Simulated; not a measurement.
Input file for the program:

Input:
```yaml
crystal:
  lattice:
    - [0.0, 2.54586, 2.54586]
    - [2.54586, 0.0, 2.54586]
    - [2.54586, 2.54586, 0.0]
  atoms:
    - { symbol: Mo, position: [0.0, 0.0, 0.0] }
    - { symbol: W, position: [0.5, 0.5, 0.5] }
kpoints:
  mp_grid: { grid: [11, 11, 11] }
basis: { xc_grid: 2 }
hamiltonian:
  xc: pbe
  pseudopotentials: { kind: paw }
scf:
  occupations: { method: gaussian, width: 0.1 }
relax:
  f_tol: 0.02
  max_steps: 150
  cell: {}
output: { eigenvalues: true }
```

Output (shortened):

```
Pseudopotential: Mo, paw, valence charge 14
Pseudopotential: W, paw, valence charge 14
Functional definition: PBE
Crystal: 2 atoms, lattice volume = 33.001 Å³
Basis set: ecut = 420 eV, 645 PW (Γ), exchange–correlation on 50×50×50 points (8 copies of the dense FFT grid, shifted against one another)
Bands: 18, of which v1, the nominal top of the filled ones, is band 14 counted from 1 (13 counted from 0)
Symmetry: 48 space group operations
Space group: Fm-3m (ITA 225), of the structure as read, at distance tolerance 3.2e-5 Å
k-points: 56 of 1331
SCF 1 converged in 6 iterations: F = -15338.060693 eV  dr2 = 1.54e-9
relax step   1: F+E_penalty+E_count = -15338.06069283 eV  Δ(F+E_penalty+E_count) = +0.000e0 eV  max|allowed force component| = 0.0 eV/Å  Δτ_max = 0.0000 Å  P = +20.088 GPa  Ω = 33.001 Å³  (6 SCF iters, dr2 threshold 1.00e-7 eV, accepted)
Crystal: 2 atoms, lattice volume = 38.067 Å³
Basis set: ecut = 420 eV, 725 PW (Γ), exchange–correlation on 50×50×50 points (8 copies of the dense FFT grid, shifted against one another)
SCF 2 converged in 6 iterations: F = -15338.155742 eV  dr2 = 2.01e-8
relax step   2: F+E_penalty+E_count = -15338.15574161 eV  Δ(F+E_penalty+E_count) = -9.505e-2 eV  max|allowed force component| = 0.0 eV/Å  Δτ_max = 0.0000 Å  P = -10.271 GPa  Ω = 38.067 Å³  energy of the carried Pulay correction = -1.764e-3 eV  (6 SCF iters, …
Crystal: 2 atoms, lattice volume = 36.188 Å³
SCF 3 converged in 6 iterations: F = -15338.227607 eV  dr2 = 1.46e-9
relax step   3: F+E_penalty+E_count = -15338.22760743 eV  Δ(F+E_penalty+E_count) = -7.187e-2 eV  max|allowed force component| = 0.0 eV/Å  Δτ_max = 0.0000 Å  P = -1.493 GPa  Ω = 36.188 Å³  energy of the carried Pulay correction = -1.139e-3 eV  (6 SCF iters, …
Crystal: 2 atoms, lattice volume = 35.887 Å³
SCF 4 converged in 6 iterations: F = -15338.228991 eV  dr2 = 1.10e-10
relax step   4: F+E_penalty+E_count = -15338.22899112 eV  Δ(F+E_penalty+E_count) = -1.384e-3 eV  max|allowed force component| = 0.0 eV/Å  Δτ_max = 0.0000 Å  P = +0.144 GPa  Ω = 35.887 Å³  energy of the carried Pulay correction = -1.036e-3 eV  (6 SCF iters, …
Crystal: 2 atoms, lattice volume = 35.912 Å³
SCF 5 converged in 6 iterations: F = -15338.228994 eV  dr2 = 7.84e-13
relax step   5: F+E_penalty+E_count = -15338.22899402 eV  Δ(F+E_penalty+E_count) = -2.897e-6 eV  max|allowed force component| = 0.0 eV/Å  Δτ_max = 0.0000 Å  P = +0.003 GPa  Ω = 35.912 Å³  energy of the carried Pulay correction = -1.045e-3 eV  (6 SCF iters, …
Crystal: 2 atoms, lattice volume = 35.912 Å³
SCF 6 converged in 6 iterations: F = -15338.229896 eV  dr2 = 3.47e-13
relax step   6: F+E_penalty+E_count = -15338.22989574 eV  Δ(F+E_penalty+E_count) = -9.017e-4 eV  max|allowed force component| = 0.0 eV/Å  Δτ_max = 0.0000 Å  P = -0.012 GPa  Ω = 35.912 Å³  stress off target by 1.23e-2 GPa  SCF on the basis re-selected at this …
SCF converged after 6 iterations
Free energy (F): -15338.229896 eV
Harris-Foulkes:  -15338.229896 eV  (|F-HF|=1.82e-12)
Internal energy: -15338.218319 eV  (E = F + TS)
E sigma→0 (E₀):  -15338.224107 eV
Entropy (-TS):   -0.011577 eV (-5.789 meV/atom)
Fermi energy:    18.636353 eV
--- Per-component energies (eV) ---
  E_band       = -218.977189
  E_kinetic    = 889.383751
  E_local      = -1687.755821  (includes V_loc(G=0)·N_el)
  E_nonlocal   = 147.893083
  E_hartree    = 583.297284
  E_xc         = -448.178555
  E_vxc        = -464.911242  (∫ρ·V_xc dr)
  E_paw        = -11764.819851  (= ΣΔE_a)
  E_vpaw       = -270.181529  (= ΣTr[D̂ρ^β])
  E_aug_tail   = -0.000012  (compensation charges beyond the density's cutoff)
  E_ewald      = -3058.038197
  E_smearing   = -0.011577  (= −TS)
  E_closure    = 0.000000  (closes the sum)
  Σ components = -15338.229896   (vs F -15338.229896, Δ=0.00e0)
--- Forces (eV/Å), atoms counted from 1 ---
  atom   1  Mo     0.00000000     0.00000000     0.00000000
  atom   2  W      0.00000000     0.00000000     0.00000000
  max |Σ_I F_I| component: 0.0 eV/Å
--- Stress (GPa, compression-positive) ---
       -0.012304       0.000000       0.000000
        0.000000      -0.012304       0.000000
        0.000000       0.000000      -0.012304
  P = ⅓ Tr σ = -0.0123 GPa (-0.123 kbar)
--- Band table (eV; the first three rows and the last of 56) ---
  k-point 0: bands = ["-55.2799", "-42.1154", "-19.6010", "-19.6010", "-19.6010", "-16.1465", "-16.1465", "-16.1465", "11.0937", "14.4224", "14.4224", "14.8657", "14.8657", "14.8657", "22.8933", "22.8933", "22.8933", "25.5632"]
  k-point 1: bands = ["-55.2795", "-42.1154", "-19.6007", "-19.5977", "-19.5977", "-16.1607", "-16.1555", "-16.1555", "11.2922", "14.5530", "14.5530", "14.8621", "14.9943", "14.9943", "22.6494", "22.7213", "22.7213", "24.9312"]
  k-point 2: bands = ["-55.2787", "-42.1155", "-19.5998", "-19.5886", "-19.5886", "-16.1990", "-16.1800", "-16.1800", "11.8675", "14.8751", "14.9390", "14.9390", "15.3733", "15.3733", "22.0037", "22.2138", "22.2138", "23.5767"]
  k-point 55: bands = ["-55.2750", "-42.1125", "-19.7241", "-19.7031", "-19.5696", "-16.2747", "-16.1294", "-16.1151", "14.6590", "15.1547", "15.2531", "15.7772", "17.6927", "18.7345", "19.3305", "19.9589", "21.2484", "21.5769"]
--- Relaxed structure (5 steps of the walk, 5 accepted, 1 SCFs on fresh bases) ---
  F+E_penalty+E_count = -15338.22989574 eV   max|allowed force component| = 0.0 eV/Å   (the final SCF, on the basis selected at the relaxed cell)
  cell:  # Å, volume = 35.9120 Å³
    - [0.0, 2.6186040646641717, 2.6186040646641717]
    - [2.6186040646641717, 0.0, 2.6186040646641717]
    - [2.6186040646641717, 2.6186040646641717, 0.0]
  atoms:
    - { symbol: Mo, position: [0.0, 0.0, 0.0] }
    - { symbol: W, position: [0.5, 0.5, 0.5] }
```

Cost: roughly 14 core-seconds on shared cores.

The start of the workflow was typed in or built on a structure type; neither database checked (COD, Materials Project) lists it. It is a hypothetical rock-salt cell: real Mo–W alloys are bcc solid solutions. The cell was relaxed with PBE under the symmetry of its start; whether a distortion lowers the energy is not shown. No spin polarisation was allowed. Its formation energy is positive at this level, so it is unstable against separation into the elements. Scalar-relativistic: spin–orbit coupling is off unless named, which matters more the heavier the elements.

Potentials: the later of the program's two PAW sets.

The program is a plane-wave DFT code.
